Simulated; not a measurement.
Total density of states per atom from plane-wave PAW r²SCAN+D4, in 0.25 eV bins, energy from the Fermi level:

```
E (eV) | states/eV/atom
    -7.85 | ######## 0.35
    -7.60 | ####### 0.30
    -7.35 | ###### 0.29
    -7.10 | ###### 0.29
    -6.85 | ####### 0.33
    -6.60 | ##################### 0.97
    -6.35 | ############# 0.61
    -6.10 | ###### 0.28
    -5.85 | ###### 0.27
    -5.60 | # 0.04
    -5.35 | ###### 0.26
    -5.10 | ##### 0.24
    -4.85 | ################# 0.76
    -4.60 | ################ 0.74
    -4.35 | ############ 0.53
    -4.10 | ############################## 1.36
    -3.85 | ###################### 0.99
    -3.60 | ################### 0.88
    -3.35 | ######################### 1.15
    -3.10 | ########### 0.51
    -2.85 | ############ 0.53
    -2.60 | ############ 0.56
    -2.35 | ############## 0.62
    -2.10 | ############ 0.56
    -1.85 | #### 0.20
    -1.60 | #### 0.20
    -1.35 | ############ 0.53
    -1.10 | ####### 0.33
    -0.85 | ######## 0.37
    -0.60 | ########### 0.50
    -0.35 | ########### 0.49
    -0.10 | ########## 0.47
     0.15 | #### 0.19
     0.40 | ########### 0.51
     0.65 | ############# 0.57
     0.90 | ################## 0.80
     1.15 | ############# 0.57
     1.40 | ################## 0.80
     1.65 | ######################### 1.12
     1.90 | ############## 0.65
     2.15 | ############## 0.64
     2.40 | ########## 0.47
     2.65 | ############# 0.60
     2.90 | ######################### 1.12
     3.15 | ##################### 0.93
     3.40 | ############## 0.63
     3.65 | ########## 0.43
     3.90 | ############# 0.59
     4.15 | ###################### 1.01
```

Question: Which compound is it?
(A) Y2CS2, M2XT2 MXene (fcc sites)-type layer
(B) Nb2OSTe, V2Se2O-type layer
(C) Nb2H2NO2, M2XT2 MXene (fcc sites)-type layer
(D) W2NS2, M2XT2 MXene (mixed sites)-type layer

Answer: B, Nb2OSTe, V2Se2O-type layer

Space group P4mm (V2Se2O-type). The layer was typed in or built on a layer type; whether it exists free-standing was not checked. Symmetry was held in the r²SCAN+D4 relaxation, as lowered by the spin order; its stability against distortions is not shown here. Spin order of the final state: antiferromagnetic, chosen from 3 collinear starts (one ferromagnetic, two the same antiferromagnetic order with spins reversed) compared on coarse meshes (ties went to the first, and starts can fall back to one state), not a proven ground state. Other orbital occupations within this spin state were not tried. No Hubbard U is applied. Scalar-relativistic: spin–orbit coupling is off unless named, which matters more the heavier the elements.

Potentials: the later of the program's two PAW sets.
